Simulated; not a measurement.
A starting guess for NiO:

```
CELL_PARAMETERS angstrom
      3.19593     0.00000     0.00000
      0.00000     3.19593     0.00000
      0.00000     0.00000     4.02714
ATOMIC_POSITIONS crystal
  Ni 0.50000 0.00000 0.23680
  Ni 0.00000 0.50000 0.76320
  O  0.00000 0.00000 0.00000
  O  0.50000 0.50000 0.00000
```
Starting moments (μB, in the order of the atoms Ni Ni O O): 2.0 2.0 0.0 0.0.

**Question.** What pressure and largest force component does PBE in a plane-wave PAW code find here?

**Answer.** 25.2 GPa and 0.97 eV/Å.

**Question.** Cell and atoms are relaxed under the start's symmetry. What changes?

**Answer.** The volume grows by 11.6 % and the energy changes by -547 meV/atom; space group P4/nmm. Structure at the end of this first relaxation, on a coarse k-mesh:
```
CELL_PARAMETERS angstrom
      3.71708     0.00000     0.00000
      0.00000     3.71708     0.00000
      0.00000     0.00000     3.32146
ATOMIC_POSITIONS crystal
  Ni 0.50000 0.00000 0.12040
  Ni 0.00000 0.50000 0.87960
  O  0.00000 0.00000 0.00000
  O  0.50000 0.50000 0.00000
```

A made-up cell: these elements were put on the sites of a structure type; neither database checked (COD, Materials Project) lists it. It is not the phase usual at ambient conditions (space group No. 225). The PBE relaxation kept the symmetry of its start; its stability against distortions is not shown here. The workflow began spin-polarised and lost its moments. No Hubbard U is applied.

Potentials: the later of the program's two PAW sets.
